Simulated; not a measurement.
BN:
Space group P6₂22 (No. 180); a = 2.595 Å, b = 2.595 Å, c = 5.799 Å, α = 90.00°, β = 90.00°, γ = 120.00°

```tsv
atom	site	symmetry	x	y	z
B	3d	222	0.5000	0.0000	0.5000
N	3c	222	0.5000	0.0000	0.0000
```

This is the PBE+D3(BJ)-relaxed structure.

Task: All from the unnamed program at the PBE+D3(BJ) level (PAW), unless another level is named. Predict the Bader charges.

Result: B +2.09, N -2.09 e.

Task: Predict the electronic dielectric constant ε∞ (DFPT).

Result: 6.18 (xx = yy), 6.33 (zz).

Space group P6_222. The cell is a constructed one: a structure type filled with these elements; neither database checked (COD, Materials Project) lists it. It is not the phase usual at ambient conditions (space group No. 186, 194, 216). Symmetry was held in the PBE+D3(BJ) relaxation; phonons on a q-mesh show no instability.

Potentials: the later of the program's two PAW sets.
